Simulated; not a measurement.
PbI2 (CdI2 type): scan of one atom of the cell

PbI$_{2}$ (CdI2 type)

```xyz
3
Lattice="4.4389 0.0000 0.0000 -2.2195 3.8442 0.0000 0.0000 0.0000 6.7410" Properties=species:S:1:pos:R:3 pbc="T T T"
Pb     0.0000     0.0000     0.0000
I      0.0000     2.5628     1.8893
I      2.2195     1.2814     4.8517
```

Scan: atom 3 (I, nearest neighbour Pb at 3.184 Å; its periodic images, 4.4 Å or more away, move with it) is displaced along Cartesian z, direction (0.000, 0.000, 1.000) in Cartesian axes, by s. The other atoms stay.

All values below come from PBEsol-D3(BJ) (plane waves to 420 eV, PAW, scalar-relativistic). k mesh 7×7×4 (Γ-centred), Fermi-Dirac smearing 0.05 eV. The energy includes the smearing's −TS. Compression counts positive. F∥ is the force on the atom along that direction. PbI2 was relaxed with its symmetry unable to fall. Spin-orbit coupling is left out, though I and Pb are heavy. The zero of ΔE is the undisplaced structure.

```
s (Å)   ΔE (meV/cell)  P (GPa)  F∥ (eV/Å)
------  -------------  -------  ---------
-0.320          181.6    -1.50      1.072
-0.256          118.7    -1.31      0.888
-0.192           68.2    -1.07      0.689
-0.128           30.9    -0.76      0.474
-0.064            7.9    -0.41      0.244
0.000             0.0     0.00      0.000
0.064             8.2     0.46     -0.257
0.128            33.1     0.98     -0.523
0.192            75.3     1.54     -0.798
0.256           135.4     2.16     -1.079
0.320           213.5     2.82     -1.364
```

Derived quantities:

The energy at s = 0.320 Å comes out as 213.5 meV/cell and the force along the line at s = -0.320 Å is 1.07 eV/Å. The force constant k = d²E/ds² at s = 0 (finite differences) is 3.91 eV/Å². Symmetry of the curve: not even: the positive side lies higher at ±0.320 Å. Shape of the curve: a single well with its minimum at or next to zero displacement. Harmonic estimate at the end of the scan: ½ks² = 200.3 meV/cell against the computed 213.5 meV/cell, so the well is stiffer than harmonic there.

The 11 points together took around 80 core-seconds (rough).

(For displaced atoms, the force is minus the slope of the energy, and its curvature is a force constant, which sets phonon frequencies.)
